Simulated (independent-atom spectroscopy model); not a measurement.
Calculated: angle-resolved photoelectron peak ratio of a uniform film on a substrate, with effective attenuation lengths from TPP-2M inelastic mean free paths (nominal band gaps) corrected for elastic scattering by the single-scattering albedo, Dirac-Hartree-Slater cross sections, magic-angle geometry in the dipole approximation. Angles are from the surface normal. Film ZrN (6.83 g/cm³) on Si (2.33 g/cm³), photon energy 9251.7 eV, peaks Zr 2s (film) and Si 1s (substrate).

Attenuation lengths: 7.83 nm for the film peak in the film, 8.54 nm for the substrate peak in the film and 12.1 nm in the substrate.

Problem. The model is R = R∞·[1 − exp(−d/(L_f cos θ))]/exp(−d/(L_s cos θ)), with L_f and L_s the lengths of the film and substrate peaks in the film, and R∞ = 1.262 the ratio of the two bulk signals. How thick is the film?

| emission angle (°) | film/substrate ratio |
| --- | --- |
| 0 | 9.35 |
| 10 | 9.70 |
| 20 | 10.9 |
| 30 | 13.4 |
| 40 | 18.8 |
| 45 | 23.9 |
| 50 | 32.6 |
| 55 | 48.9 |

Solution. d = 18 nm. At normal emission 1 − exp(−d/L_f) = 0.900 and exp(−d/L_s) = 0.121, which gives R ≈ 9.35.
